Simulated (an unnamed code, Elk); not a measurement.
# Core holes on W in Ge₂W

```yaml
crystal:
  lattice:
    - [-1.66000, 1.66000, 4.09600]
    - [1.66000, -1.66000, 4.09600]
    - [3.32000, 3.32000, -8.19200]
  atoms:
    - { symbol: Ge, position: [0.33330, 0.33330, 0.00000] }
    - { symbol: Ge, position: [0.33330, 0.33330, 0.50000] }
    - { symbol: Ge, position: [0.66670, 0.66670, 0.00000] }
    - { symbol: Ge, position: [0.66670, 0.66670, 0.50000] }
    - { symbol: W, position: [0.00000, 0.00000, 0.00000] }
    - { symbol: W, position: [0.00000, 0.00000, 0.50000] }
```

The cell is entry 1533014 of the Crystallography Open Database, unrelaxed; the entry departs somewhat from later or room-temperature determinations.

Computed with Elk 11.2.3 (with local patches); functional LDA, scalar-relativistic. Settings: a Γ-centred 8×8×8 k mesh, Fermi–Dirac smearing of 0.082 eV, R·Kmax = 7, lmax = 8, sphere radii Ge 2.25, W 2.62 bohr, no spin polarisation. Methods: all-electron APW+lo with Dirac cores.

Spin–orbit coupling is left out of the bands (the Dirac cores keep it), which matters for the heavy atoms. Elk's basis wasn't converged run by run.

Part or all of an electron is taken from a core state of atom 5 (W) and put into the lowest empty bands, so the cell stays neutral. The hole repeats at 4.7 Å and is shared by both spins, which makes its energy higher than that of a spin-polarised hole, most of all for deep s shells.

PAW puts the pressure of this cell at -6.02 GPa.

| hole | ground-state level below the Fermi level (eV) | ΔE per electron (eV) | level below the new Fermi level (eV) | valence charge drawn into the sphere (e) |
| --- | --- | --- | --- | --- |
| 0.25 in 4f7/2 | 27.38 | 28.44 | 29.57 | 0.275 |
| 0.50 in 4f7/2 | 27.38 | 29.56 | ? | 0.551 |
| 1.00 in 4f7/2 | 27.38 | 31.82 | 36.37 | 1.111 |

(1) Give the missing entry: row "0.50 in 4f7/2", column "level below the new Fermi level (eV)".

(2) Which two entries should agree by Slater's transition-state argument, and do they?

(3) What does the unnamed code give on PAW files with a hole dataset, in the same cell and mesh (cutoff 420 eV, files made under PBE, valence without spin)?

(4) Replace the atom by Re (the equivalent core). How alike is the screening?

Results:

(1) 31.83.

(2) The level at half a hole and the energy of the whole hole: 31.83 against 31.82 eV, a difference of 0.01 eV. The whole hole costs 4.4 eV more than the depth of the ground-state level.

(3) 4f 32.39 eV. For p, d and f shells these are weighted means of the spin–orbit lines, which lie above the line of higher j. The two programs treat the hole's spin and the core's relativity in different ways, so their absolute values needn't agree.

(4) The sphere gains 1.139 e over the ground state, against 1.111 e of valence charge with the whole hole.

Wall time of the runs with 6 atoms in the input: unnamed code, 28 s. They ran on 2 threads of Arm Neoverse V2. Each time covers all that its run computed. The hosts were shared, so the times are rough. The unnamed code was a development build.
